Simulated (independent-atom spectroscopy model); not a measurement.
Simulated: angle-resolved photoelectron peak ratio of a uniform film on a substrate, with effective attenuation lengths from TPP-2M inelastic mean free paths (nominal band gaps) corrected for elastic scattering by the single-scattering albedo, Dirac-Hartree-Slater cross sections, magic-angle geometry in the dipole approximation. Angles are from the surface normal. Film Al₂O₃ (3.82 g/cm³) on SrTiO₃ (5.12 g/cm³), photon energy 1486.7 eV, peaks Al 2s (film) and Ti 2p3/2 (substrate).

Attenuation lengths: 2.85 nm for the film peak in the film, 2.23 nm for the substrate peak in the film and 1.69 nm in the substrate.

Q: The model is R = R∞·[1 − exp(−d/(L_f cos θ))]/exp(−d/(L_s cos θ)), with L_f and L_s the lengths of the film and substrate peaks in the film, and R∞ = 0.6699 the ratio of the two bulk signals. How thick is the film?

```csv
emission angle (°),film/substrate ratio
0,1.20
10,1.23
20,1.34
30,1.56
40,1.97
45,2.33
50,2.85
55,3.71
```

A: d = 2.5 nm. At normal emission 1 − exp(−d/L_f) = 0.584 and exp(−d/L_s) = 0.326, which gives R ≈ 1.20.
